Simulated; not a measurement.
A starting guess for SiGe:

```yaml
crystal:
  lattice:
    - [2.97432, 0.00000, 0.00000]
    - [0.00000, 2.97432, 0.00000]
    - [0.00000, 0.00000, 2.97432]
  atoms:
    - { symbol: Ge, position: [0.00000, 0.00000, 0.00000] }
    - { symbol: Si, position: [0.50000, 0.50000, 0.50000] }
```

Q: What pressure does PBE (plane waves, PAW) find here?

A: 34.4 GPa.

Q: Cell and atoms are relaxed under the start's symmetry. What changes?

A: The volume grows by 29.2 % and the energy changes by -317 meV/atom; space group Pm-3m. Structure at the end of this first relaxation, on a coarse k-mesh:
```yaml
crystal:
  lattice:
    - [3.23936, 0.00000, 0.00000]
    - [0.00000, 3.23936, 0.00000]
    - [0.00000, 0.00000, 3.23936]
  atoms:
    - { symbol: Ge, position: [0.00000, 0.00000, 0.00000] }
    - { symbol: Si, position: [0.50000, 0.50000, 0.50000] }
```

The cell is a constructed one: a structure type filled with these elements; neither database checked (COD, Materials Project) lists it. Its standing as an ambient phase is unchecked. The PBE relaxation kept the symmetry of its start; its stability against distortions is not shown here.

Potentials: the earlier of the program's two PAW sets.
